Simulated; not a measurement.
**Sb₂Pt: gradients before and after relaxing the atoms**

Start: a structure deposited in the COD (the entry's cell lengths or inner coordinates differ somewhat from later room-temperature determinations), taken as it stands.

```xyz
12
Lattice="6.4400 0.0000 0.0000 0.0000 6.4400 0.0000 0.0000 0.0000 6.4400" Properties=species:S:1:pos:R:3 pbc="T T T"
Sb    2.4150    2.4150    2.4150
Sb    0.8050    4.0250    5.6350
Sb    5.6350    0.8050    4.0250
Sb    4.0250    5.6350    0.8050
Sb    4.0250    4.0250    4.0250
Sb    5.6350    2.4150    0.8050
Sb    0.8050    5.6350    2.4150
Sb    2.4150    0.8050    5.6350
Pt    0.0000    0.0000    0.0000
Pt    3.2200    0.0000    3.2200
Pt    3.2200    3.2200    0.0000
Pt    0.0000    3.2200    3.2200
```

Atoms are numbered from 1 in the order listed; like atoms form one site, named after its first atom.

Method: Kohn–Sham DFT, PBE, plane waves and PAW, scalar-relativistic, 420 eV cutoff, Γ-centred 5×5×5 k-points, Fermi–Dirac smearing 0.05 eV.

The largest force at the start is 0.094 eV/Å. Relaxing the ions at fixed cell moves them by 0.006 Å at most (atom 1, Sb) and 0.005 Å rms. End positions:

```
CELL_PARAMETERS angstrom
6.44000 0.00000 0.00000
0.00000 6.44000 0.00000
0.00000 0.00000 6.44000
ATOMIC_POSITIONS crystal
Sb 0.37447 0.37447 0.37447
Sb 0.12553 0.62553 0.87447
Sb 0.87447 0.12553 0.62553
Sb 0.62553 0.87447 0.12553
Sb 0.62553 0.62553 0.62553
Sb 0.87447 0.37447 0.12553
Sb 0.12553 0.87447 0.37447
Sb 0.37447 0.12553 0.87447
Pt 0.00000 0.00000 0.00000
Pt 0.50000 0.00000 0.50000
Pt 0.50000 0.50000 0.00000
Pt 0.00000 0.50000 0.50000
```

```tsv
site	atom	moved (Å)	first shell before	first shell after	V_zz before (10²¹ V/m²)	η before
Sb	1	0.006	3 Pt at 2.67 Å, 1 Sb at 2.79 Å	3 Pt at 2.67 Å, 1 Sb at 2.80 Å	6.33	0.00
Pt	9	0.000	6 Sb at 2.67 Å	6 Sb at 2.67 Å	-6.99	0.00
```

(1) How do the gradients change?

Results:

(1) 

```csv
site,atom,V_zz after,η after,change of V_zz
Sb,1,6.57,0.00,+0.24
Pt,9,-6.99,0.00,0.00
```

The largest change of V_zz is on Sb, from 6.33 to 6.57. In per cent, |V_zz| changes by +4 on Sb, 0 on Pt (all sites that start above 2).

At this cell the PBE pressure is 6 GPa, so with PBE the cell would grow if it were relaxed. With no gap above 0.1 eV, as in a metal, the gradients can converge slowly in k. Spin–orbit coupling is left out, which by the program's warning shifts gradients at and beside heavy atoms such as Pt by some per cent, and by up to a factor of two. With these PAW files V_zz is typically within 2 to 3 % of all-electron values, but misses above 10 % occur on Sb.

Timing: of two timed runs behind this (inputs of 12 atoms), the shorter needed 57 s of wall time and the longer 2 min, on one thread of Arm Neoverse N1. Launch command: `dft run input.yaml --threads 1 --pin off --max-ram 3072MiB --backend cpu --events-out ev --progress --plain --runs-dir out`. The hosts were shared with other jobs. The program was a development build.
